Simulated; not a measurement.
GaAs (wurtzite, P6_3mc), plane-wave PAW PBEsol, all energies at zero smearing, with the estimated change up to a 700 eV cutoff added, with one set of potentials and settings (totals compare only within such a set). Cell of 4 atoms (2 Ga, 2 As): -17113.697 eV.

```json
[
 {"element": "Ga", "reference phase": "Cmce, 4 atoms in the cell", "E (eV/atom)": "-3743.2073"},
 {"element": "As", "reference phase": "R-3m, 2 atoms in the cell", "E (eV/atom)": "-4813.0298"}
]
```

Formation energy per atom, worked out: (-17113.697 − 2×(-3743.2073) − 2×(-4813.0298))/4 = -0.306 eV/atom (-29 kJ per mol of atoms), at 0 K, without zero-point energy or fitted corrections.

The first step of the workflow began from a Materials Project structure, measured or hypothetical; the Crystallography Open Database copy checked does not list it. It is not the phase usual at ambient conditions (space group No. 216). The cell was relaxed with PBEsol under the symmetry of its start; whether a distortion lowers the energy is not shown. The references are the lowest solids computed at this level, not always the standard phases.

Potentials: the earlier of the program's two PAW sets. The files were generated under PBE; for other functionals the program regenerates the frozen cores, and for LDA and PBEsol the local potential too.
